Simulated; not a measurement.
GdScO3:
```xyz
20
Lattice="5.7492 0.0000 0.0000 0.0000 7.9448 0.0000 0.0000 0.0000 5.4792" Properties=species:S:1:pos:R:3 pbc="T T T"
O      2.5857     1.9862     0.6693
O      0.2889     5.9586     3.4088
O      5.4603     1.9862     2.0703
O      3.1635     5.9586     4.8099
Sc     0.0000     0.0000     2.7396
Sc     2.8746     0.0000     0.0000
Sc     2.8746     3.9724     0.0000
Sc     0.0000     3.9724     2.7396
O      1.1239     4.4799     1.0581
O      1.7507     3.4649     3.7976
O      3.9985     7.4373     1.6815
O      4.6253     0.5075     4.4211
O      4.6253     3.4649     4.4211
O      3.9985     4.4799     1.6815
O      1.7507     0.5075     3.7976
O      1.1239     7.4373     1.0581
Gd     2.5262     5.9586     2.6405
Gd     0.3484     1.9862     5.3801
Gd     5.4008     5.9586     0.0991
Gd     3.2230     1.9862     2.8387
```
The run is spin-polarised; directions of the spins, atom by atom: 0 0 0 0 0 0 0 0 0 0 0 0 0 0 0 0 ↑ ↑ ↑ ↑.

Relaxed with r²SCAN. Special points in fractions of this cell's reciprocal vectors: Γ (0.000, 0.000, 0.000); X (0.500, 0.000, 0.000); S (0.500, 0.500, 0.000); Y (0.000, 0.500, 0.000); Z (0.000, 0.000, 0.500); U (0.500, 0.000, 0.500); R (0.500, 0.500, 0.500); T (0.000, 0.500, 0.500).

List the band energies nearest the valence-band maximum at these points for r²SCAN (plane waves, PAW).

In eV from the valence-band maximum; about four levels below and three above (degenerate sets whole), none deeper than 8.9 eV; points with the same levels are listed once.

```tsv
k	below	above
Γ ↑	-0.24 -0.07 -0.02 0.00	5.04 5.06 5.10
X ↑	-0.20 -0.20 -0.17 -0.17	5.42 5.42 5.52 5.52
S ↑	-0.23 -0.23 -0.23 -0.23	5.47 5.47 5.47 5.47
Y ↑	-0.14 -0.14 -0.14 -0.14	5.28 5.28 5.31 5.31
Z ↑	-0.25 -0.25 -0.12 -0.12	5.26 5.26 5.30 5.30
U ↑	-0.34 -0.34 -0.12 -0.12	5.17 5.17 5.28 5.28
R ↑	-0.29 -0.29 -0.29 -0.29	5.29 5.29 5.29 5.29
T ↑	-0.33 -0.33 -0.12 -0.12	5.15 5.15 5.62 5.62
Γ ↓	-0.29 -0.23 -0.11 0.00	4.43 4.71 4.72
X ↓	-0.36 -0.36 -0.26 -0.26	4.75 4.75 4.78 4.78
S ↓	-0.30 -0.30 -0.30 -0.30	4.80 4.80 4.80 4.80
Y ↓	-0.29 -0.29 -0.27 -0.27	4.61 4.61 4.78 4.78
Z ↓	-0.38 -0.38 -0.28 -0.28	4.70 4.70 4.78 4.78
U ↓	-0.40 -0.40 -0.32 -0.32	4.56 4.56 4.72 4.72
R ↓	-0.45 -0.45 -0.45 -0.45	4.66 4.66 4.66 4.66
T ↓	-0.42 -0.42 -0.42 -0.42 -0.33 -0.33	4.72 4.72 4.79 4.79
```

Space group Pnma. The cell was relaxed with r²SCAN under the symmetry of its start. The final state is ferromagnetic, chosen from 3 collinear starts compared on coarse meshes (ties went to the first, and starts can fall back to one state), not a proven ground state. The 4f shell is in the valence, and the state reached may lie above the lowest one. Other orbital occupations within this spin state were not tried. No Hubbard U is applied. Spin–orbit coupling is left out wherever it is not named.

Potentials: the later of the program's two PAW sets.
